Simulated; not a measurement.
## A decomposition energy, worked out: CoW2

Computed with an electronic-structure code, DFT PBE, scalar-relativistic, plane waves, PAW. Settings: cutoff 420 eV, Γ-centred meshes spaced at most about 0.3 Å⁻¹, and about 0.25 Å⁻¹ or finer for metals (2π included), Gaussian smearing. Spin is collinear.

The zero of energy is the elements' standard structures at the same level; no fitted shifts are applied.

All energies are static (0 K, no zero-point motion). These runs have no spin–orbit coupling, which can matter for W. The magnetic state reached may not be the lowest.

A trial structure of CoW2 (reached from: Co and W ordered on hcp sites; relaxed: space group P6_3/mmc (No. 194), a = 2.752 Å, c = 13.272 Å) has a formation energy of 0.302 eV/atom. At its composition the lowest mixture among the elements and 2 reference phases computed alike (known compounds that weren't computed, and may change it: Co7W6) consists of these:

```
          phase   source  ΔE_f (eV/atom)
      W (solid)  element           0.000
Co3W (P6_3/mmc)      COD          -0.090
```

Question: Write the balanced decomposition and find its energy per atom, per formula unit and per mole of formula units.

Answer: Balancing Co and W gives 3 CoW2 → 5 W + Co3W. The left side holds 9 atoms, and the products take 5/9 (W) and 4/9 (Co3W) of them. The mixture therefore lies at 5/9 × (0.000) + 4/9 × (-0.090) = -0.040 eV/atom. The reaction energy is -0.040 − (0.302) = -0.342 eV/atom. Times 3 atoms that is -1.026 eV per CoW2, and times 96.485 it is -99 kJ per mole of CoW2. Decomposition is downhill, so the trial structure is unstable against this mixture.
